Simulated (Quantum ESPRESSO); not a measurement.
# Electric field gradients in NaYF$_{4}$

```xyz
6
Lattice="3.7810 0.0000 0.0000 0.0000 3.7810 0.0000 0.0000 0.0000 5.4266" Properties=species:S:1:pos:R:3 pbc="T T T"
Na     0.0000     0.0000     0.0000
Y      1.8905     1.8905     2.7133
F      1.8905     0.0000     3.9824
F      1.8905     0.0000     1.4442
F      0.0000     1.8905     3.9824
F      0.0000     1.8905     1.4442
```
The geometry is a computed Materials Project entry, not a measured one. It is NaYF4 in P4/mmm; whether this form has been observed was not checked. Stability against distortions was not tested. The run has no spin polarisation.

Computed: field gradients by a PBE PAW density (pw.x of a modified build of Quantum ESPRESSO, JTH datasets) with the all-electron reconstruction of Petrilli and co-workers, 30 Ha, k-mesh 6×6×4 through Γ.

```
site                  site symmetry  Vzz (10²¹ V/m²)   η_Q  ∣C_Q∣ (MHz)
--------------------  -------------  ---------------  ----  -----------
Na (atom 1)                   4/mmm            -0.20  0.00  0.51 (²³Na)
Y (atom 2)                    4/mmm             2.11  0.00            –
F (atoms 3, 4, 5, 6)            2mm             2.63  0.83            –
```

Quadrupole moments taken as inputs (sizes, barn, from the tables of PySCF and pymatgen): ²³Na 0.104.

Principal values are ordered |Vxx| ≤ |Vyy| ≤ |Vzz|, η = (Vxx − Vyy)/Vzz, and C_Q = eQVzz/h is given by its size. Cores are frozen. Against all-electron runs on small test molecules, this scheme's |Vzz| missed by −6 to +4 % (−29 % in KF) on F. Na, Y had no test against all-electron runs.
